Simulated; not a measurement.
KMgF$_{3}$:
```cif
data_F3KMg
_chemical_formula_sum 'K1 Mg1 F3'
_space_group_name_H-M_alt 'P 1'
_space_group_IT_number 1
_cell_length_a 4.05424
_cell_length_b 4.05424
_cell_length_c 4.05424
_cell_angle_alpha 90.000
_cell_angle_beta 90.000
_cell_angle_gamma 90.000
loop_
_space_group_symop_operation_xyz
  'x, y, z'
loop_
_atom_site_label
_atom_site_type_symbol
_atom_site_fract_x
_atom_site_fract_y
_atom_site_fract_z
_atom_site_occupancy
K1 K 0.50000 0.50000 0.50000 1
Mg1 Mg 0.00000 0.00000 0.00000 1
F1 F 0.50000 0.00000 0.00000 1
F2 F 0.00000 0.50000 0.00000 1
F3 F 0.00000 0.00000 0.50000 1
```

Relaxed with PBE.

### Question
Decompose the optical modes at the zone centre into irreducible representations, and say which are infrared and Raman allowed.

### Answer
Point group m-3m: Γ_opt = 3T1u + T2u. Infrared: T1u. Raman: none.

### Question
Assign frequencies (DFPT, PBE in a plane-wave PAW code; without the LO–TO term).

### Answer
T1u 139, T2u 181, T1u 280, T1u 421 cm⁻¹.

Space group Pm-3m (cubic perovskite). The cell was relaxed with PBE under the symmetry of its start; phonons on a q-mesh show no instability.

Potentials: the later of the program's two PAW sets.
